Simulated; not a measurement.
# Computed properties of MgO

MgO in space group Pm-3n (No. 223; Mg on 6c, O on 6d), a = b = c = 5.575 Å, α = β = γ = 90.00°.

Space group Pm-3n (No. 223); conventional cell a = b = c = 5.5753 Å, α = β = γ = 90.00°.

Method: the unnamed program at the r²SCAN level (PAW). Structure relaxed to zero pressure with the same functional. Other levels are named where they apply.

### Cell and energy

```yaml
volume_per_atom: 14.44 Å³
density: 2.32 g/cm³
Formation energy from the elements (no fitted shifts): -2.75 eV/atom
```

### Electronic structure

```yaml
band_gap: 3.40 eV (direct)
valence_band_maximum: at Γ
conduction_band_minimum: at Γ
electron_effective_mass: 0.42 mₑ (isotropic)
Weight of the conduction-edge state by species (Voronoi cells): Mg 51 %, O 49 %
Hole effective mass, band 1 of 3 at the edge: 1.7 along [111] (mₑ)
Hole effective mass, band 2 of 3 at the edge: 1.1 along [110], 1.7 along [111] (mₑ)
Hole effective mass, band 3 of 3 at the edge: 0.48 along [100], 0.83 along [110], 1.1 along [111] (mₑ)
Weight of the valence-edge state by species (Voronoi cells): O 92 %, Mg 8 %
HSE06 gap on the r²SCAN cell: 4.51 eV
```

### Mechanics

```yaml
Bulk modulus (Birch–Murnaghan fit): 102 GPa
Pressure derivative B′: 4.0
Elastic constants (relaxed ions, GPa): C11 = 198, C12 = 53.8, C44 = 21.3
mechanical_stability: stable (all eigenvalues of C positive)
hill_bulk_and_shear_moduli: 102 and 35.7 GPa
Young's modulus: 95.8 GPa
Poisson's ratio: 0.34
debye_temperature_from_the_elastic_constants: 539 K
```

### Dielectric response

```yaml
Electronic dielectric constant ε∞ (DFPT): 2.49
Static dielectric constant ε0 (ions relaxed, cell fixed): 4.42
Born charges (a third of the trace): Mg +1.70, O -1.70 e
```

### Phonons

```yaml
Highest zone-centre frequency (without LO–TO term): 86.4 meV
zone_centre_stability: no imaginary mode at Γ
```

### Charges

```yaml
bader_charges: Mg +1.73, O -1.73 e
```

The workflow started from a Materials Project entry (that database holds measured and hypothetical structures alike); the Crystallography Open Database copy checked does not list it. It is not the phase usual at ambient conditions (space group No. 225). Symmetry was held in the r²SCAN relaxation. The references are the lowest solids computed at this level, not always the standard phases (solids in place of the gases).

Potentials: the later of the program's two PAW sets.
